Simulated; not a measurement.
AgI (rock salt, space group No. 225) at seven volumes, the unnamed program at the LDA level (PAW), scaled uniformly. One row is withheld.

| V (Å³/atom) | P (GPa) |
|---|---|
| 23.363 | 6.76 |
| 24.133 | 4.07 |
| 24.903 | 1.84 |
| 25.673 | 0.00 |
| 26.444 | -1.52 |
| 27.214 | -2.78 |
| 27.984 | ? |

Question: Fit the shown pressures and predict the withheld one.

Answer: Third-order Birch–Murnaghan: P = (3/2)B₀(x^(7/2) − x^(5/2))[1 + (3/4)(B′ − 4)(x − 1)] with x = (V₀/V)^(2/3). Least squares on the six rows gives V₀ = 25.674 Å³/atom, B₀ = 55.72 GPa, B′ = 5.34. At V = 27.984, x = 0.9442 and P = -3.81 GPa. The run itself gave -3.82 GPa.

Space group Fm-3m (rock salt). This is a known high-pressure phase of the composition, computed here at zero pressure and temperature. The LDA relaxation kept the symmetry of its start; phonons show weakly imaginary modes. The run is not spin-polarised. Spin–orbit coupling is left out wherever it is not named.

Potentials: the earlier of the program's two PAW sets. The files were generated under PBE; for other functionals the program regenerates the frozen cores, and for LDA and PBEsol the local potential too.
